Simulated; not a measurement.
NiTe2:
```xyz
6
Lattice="5.8434 0.0000 0.0000 0.0000 6.1944 0.0000 0.0000 0.0000 29.0000" Properties=species:S:1:pos:R:3 pbc="T T F"
Ni     0.0000     0.0000    14.5000
Ni     2.9217     3.0972    14.5000
Te     0.7412     2.2191    13.7013
Te     5.1022     3.9753    15.2987
Te     2.1805     5.3163    13.7013
Te     3.6628     0.8781    15.2987
```
The layer is periodic in x and y and isolated along z.

Relaxed with r²SCAN+D4.

### Question
All from plane-wave PAW r²SCAN+D4, unless another level is named. Give the hole effective mass, in the valley off the standard path, at k = (0.302, -0.125, 0.000).

### Answer
0.92 along x, 1.0 along y (mₑ).

### Question
Give the ionisation potential (Kohn–Sham).

### Answer
5.11 eV.

### Question
What about the gap with spin–orbit coupling?

### Answer
1.13 eV.

Space group P2_1/c (puckered pentagonal (PdSe2)-type). The layer was typed in or built on a layer type; whether it exists free-standing was not checked. The cell was relaxed with r²SCAN+D4 under the symmetry of its start; whether a distortion lowers the energy is not shown. The run is not spin-polarised. Spin–orbit coupling is left out wherever it is not named.

Potentials: the later of the program's two PAW sets.
